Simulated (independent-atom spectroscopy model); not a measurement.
Electron-excited X-ray lines of LiV₃Zn₂O₈

Material: LiV₃Zn₂O₈, density 4.607 g/cm³ (from a DFT-relaxed cell). Calculated thin-foil intensities (RBEB ionisation, xraylib yields and rates) for an ideal detector. Only a fixed set of main lines is modelled (Kα, Kβ; from Sc Lℓ, Lη, Lα, Lβ1-4,6,15, Lγ1-3; from Gd Mα and Mβ, which are rough), and Siegbahn partners within 80 eV are merged at their weighted mean. Lines under 0.5 % are left out.

Input settings:

```yaml
task: "edx"
elements: ["Li", "V", "Zn", "O"]
counts: [1, 3, 2, 8]
density: 4.607   # g/cm^3
beam_energy: 60.0   # keV
range_end: 20   # keV
```

Conditions: 60 keV beam, spectrum up to 20 keV.

Peaks as energy (keV) (assignment, relative intensity): 0.446 (V Lℓ, 7.1), 0.454 (V Lη, 2.4), 0.511 (V Lα1,2, 28.4), 0.518 (V Lβ1, 9.9), 0.525 (O Kα1,2, 100.0), 0.590 (V Lβ3,4, 2.5), 0.884 (Zn Lℓ, 2.6), 0.907 (Zn Lη, 0.92), 1.012 (Zn Lα1,2, 46.1), 1.035 (Zn Lβ1, 17.9), 1.107 (Zn Lβ3,4, 2.4), 4.950 (V Kα1,2, 61.1), 5.427 (V Kβ1,3, 8.0), 8.631 (Zn Kα1,2, 31.4), 9.572 (Zn Kβ1,3, 4.3).

No peak is listed for Li: its lines are not excited, lie outside the range or fall under the cut.
